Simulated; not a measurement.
AlN (rock salt, Fm-3m), DFT-PBEsol with PAW potentials: ε∞ = 5.17, cell volume 16.55 Å³. Infrared-active transverse modes:

```json
[
 {"ω_TO (cm⁻¹)": "462.9", "oscillator strength S_xx (e²/amu)": "0.9564"}
]
```

Q: Compute the static dielectric constant.

A: Each mode adds (4.921e7/V) S/ω²: 13.27. So ε0 = 18.4.

Q: What LO frequency does the Lyddane–Sachs–Teller relation give?

A: ω_LO = ω_TO √(ε0/ε∞) = 874 cm⁻¹.

This is a known high-pressure phase of the composition, computed here at zero pressure and temperature. Symmetry was held in the PBEsol relaxation; phonons on a q-mesh show no instability. The volume moved by -16 % from the start of the relaxation.

Potentials: the later of the program's two PAW sets.
